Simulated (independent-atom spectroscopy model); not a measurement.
Simulated for a thin foil from relativistic binary-encounter-Bethe cross sections with tabulated yields, Coster-Kronig feeding and branching; no absorption or detector response. Only a fixed set of main lines is modelled (Kα, Kβ; from Sc Lℓ, Lη, Lα, Lβ1-4,6,15, Lγ1-3; from Gd Mα and Mβ, which are rough), and Siegbahn partners within 80 eV are merged at their weighted mean. Lines under 0.5 % are left out. Conditions: 120 keV beam, spectrum up to 40 keV.

Question: Every element of the compound shows at least one peak. Which elements are present, and in what ratio?

| energy (keV) | relative intensity |
| --- | --- |
| 0.395 | 9.3 |
| 0.401 | 3.3 |
| 0.452 | 22.7 |
| 0.458 | 8.4 |
| 0.529 | 3.1 |
| 1.037 | 4.8 |
| 1.068 | 1.8 |
| 1.188 | 98.5 |
| 1.219 | 41.6 |
| 1.291 | 5.4 |
| 1.686 | 3.9 |
| 1.762 | 1.5 |
| 1.922 | 100.0 |
| 1.996 | 42.6 |
| 2.035 | 0.61 |
| 2.068 | 6.3 |
| 2.078 | 0.51 |
| 2.347 | 0.87 |
| 4.509 | 96.4 |
| 4.932 | 12.5 |
| 9.876 | 74.0 |
| 10.980 | 10.6 |
| 14.933 | 47.8 |
| 16.734 | 7.7 |
| 17.013 | 1.1 |

In this model the signal per atom, relative to the largest, is 0.964 for the peak at 4.509, 0.985 for the peak at 1.188, 1.00 for the peak at 1.922.

Answer: YTiGe. Assignments: 0.395 Ti Lℓ, 0.401 Ti Lη, 0.452 Ti Lα1,2, 0.458 Ti Lβ1, 0.529 Ti Lβ3,4, 1.037 Ge Lℓ, 1.068 Ge Lη, 1.188 Ge Lα1,2, 1.219 Ge Lβ1, 1.291 Ge Lβ3,4, 1.686 Y Lℓ, 1.762 Y Lη, 1.922 Y Lα1,2, 1.996 Y Lβ1, 2.035 Y Lβ6, 2.068 Y Lβ3,4, 2.078 Y Lβ2,15, 2.347 Y Lγ2,3, 4.509 Ti Kα1,2, 4.932 Ti Kβ1,3, 9.876 Ge Kα1,2, 10.980 Ge Kβ1,3, 14.933 Y Kα1,2, 16.734 Y Kβ1,3, 17.013 Y Kβ2. Intensity over signal per atom gives Ti 96.4/0.964 ≈ 100, Ge 98.5/0.985 ≈ 100, Y 100.0/1.00 ≈ 100, in the ratio 1 : 1 : 1.
